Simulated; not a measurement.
Values for one crystal, relaxed and computed with DFT-PBE with PAW potentials; other levels are named.

| Item | Value |
|---|---|
| Volume per atom | 14.49 Å³ |
| Band gap | 0.84 eV (direct) |
| Formation energy from the elements (no fitted shifts) | -1.75 eV/atom |
| Valence-band maximum | at Γ |
| Electron effective mass with spin–orbit coupling | 0.20 mₑ (isotropic) |
| Hole effective mass with spin–orbit coupling | 0.50, 0.50, 10 mₑ (principal values) |
| Electron effective mass | 0.20 mₑ (isotropic) |

Q: Pick the material that matches.
A) NiO, nearly rock salt
B) CaO, CsCl type
C) MgCdO2, P3m1 (Cd on 1b, O on 1b, Mg on 1c, O on 1c)
D) HfO2, P4_2/nmc (Hf on 2a, O on 4d)

A: C, MgCdO2, P3m1 (Cd on 1b, O on 1b, Mg on 1c, O on 1c)

The start of the workflow was typed in or built on a structure type; neither database checked (COD, Materials Project) lists it. Its standing as an ambient phase is unchecked. Symmetry was held in the PBE relaxation; its stability against distortions is not shown here. The references are the lowest solids computed at this level, not always the standard phases (solids in place of the gases). Scalar-relativistic: spin–orbit coupling is off unless named, which matters more the heavier the elements.

Potentials: the earlier of the program's two PAW sets.
